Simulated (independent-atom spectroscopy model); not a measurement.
Simulated microprobe data: single-scattering Monte Carlo (8000 tracks, Dirac elastic cross sections, Joy-Luo stopping), k-ratios against notional pure-element standards, absorption on the way out, no fluorescence or Coster-Kronig feeding. H to Be give no line.

Question: At 10 keV and take-off angle 40° a compound of density 7.357 g/cm³ gives the k-ratios Sr Lα 0.167, As Lα 0.296, Rh Lα 0.426. It holds only these elements. What is its simplest formula?

Answer: The composition follows by iterating the matrix correction: SrAs₂Rh₂, with mass fractions Sr 19.8 %, As 33.8 %, Rh 46.4 %. The matrix corrections, mass fraction over k-ratio, are Sr 1.18, As 1.14, Rh 1.09; the escaping fractions of the generated X-rays are Sr 0.76, As 0.73, Rh 0.87.

Run: 0.45 s of CPU time on 1 thread of Intel(R) Xeon(R) Processor @ 2.60GHz (shared host), peak memory 0.87 GiB. The time includes the standards where they had not yet been cached.
